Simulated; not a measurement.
Data:

Ca2ZnN2:
```cif
data_Ca4N4Zn2
_chemical_formula_sum 'Zn2 Ca4 N4'
_space_group_name_H-M_alt 'I4/mmm'
_space_group_IT_number 139
_space_group_name_Hall '-I 4 2'
_cell_length_a 3.59515
_cell_length_b 3.59515
_cell_length_c 12.58498
_cell_angle_alpha 90.000
_cell_angle_beta 90.000
_cell_angle_gamma 90.000
loop_
_atom_site_label
_atom_site_type_symbol
_atom_site_symmetry_multiplicity
_atom_site_Wyckoff_symbol
_atom_site_fract_x
_atom_site_fract_y
_atom_site_fract_z
_atom_site_occupancy
Zn1 Zn 2 a 0.00000 0.00000 0.00000 1
Ca1 Ca 4 e 0.00000 0.00000 0.33660 1
N1 N 4 e 0.00000 0.00000 0.14610 1
```
(The calculation used a cell of 5 atoms; values per cell refer to that cell.)

This is the PBE-relaxed structure.

All from PBE in a plane-wave PAW code, unless another level is named. Predict the band gap.

0.77 eV (indirect).

Predict the valence-band maximum.

at M.

Next, the weight of the valence-edge state by species (Voronoi cells)?

N 87 %, Ca 7 %, Zn 6 %.

The workflow started from an entry of the Crystallography Open Database (COD). Its standing as an ambient phase is unchecked. The cell was relaxed with PBE under the symmetry of its start; its stability against distortions is not shown here.

Potentials: the later of the program's two PAW sets.
